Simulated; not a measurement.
Ta2BN in space group R-3m (No. 166; Ta on 6c, N on 3b, B on 3a) at seven volumes, r²SCAN (plane waves, PAW), shape and atoms relaxed at each. One row is withheld.

```json
[
 {"V (Å³/atom)": "10.357", "P (GPa)": "34.25"},
 {"V (Å³/atom)": "10.698", "P (GPa)": "20.97"},
 {"V (Å³/atom)": "11.039", "P (GPa)": "9.65"},
 {"V (Å³/atom)": "11.381", "P (GPa)": "0.00"},
 {"V (Å³/atom)": "11.722", "P (GPa)": "?"},
 {"V (Å³/atom)": "12.064", "P (GPa)": "-15.26"},
 {"V (Å³/atom)": "12.405", "P (GPa)": "-21.24"}
]
```

Problem. Fit the shown pressures and predict the withheld one.

Solution. Third-order Birch–Murnaghan: P = (3/2)B₀(x^(7/2) − x^(5/2))[1 + (3/4)(B′ − 4)(x − 1)] with x = (V₀/V)^(2/3). Least squares on the six rows gives V₀ = 11.381 Å³/atom, B₀ = 296.6 GPa, B′ = 4.30. At V = 11.722, x = 0.9805 and P = -8.22 GPa. The run itself gave -8.24 GPa.

The start of the workflow was typed in or built on a structure type; neither database checked (COD, Materials Project) lists it. Whether it is the stable phase at ambient conditions was not checked. The cell was relaxed with r²SCAN under the symmetry of its start; whether a distortion lowers the energy is not shown. No spin polarisation was allowed. Scalar-relativistic: spin–orbit coupling is off unless named, which matters more the heavier the elements.

Potentials: the earlier of the program's two PAW sets. The files were generated under PBE; for other functionals the program regenerates the frozen cores, and for LDA and PBEsol the local potential too.
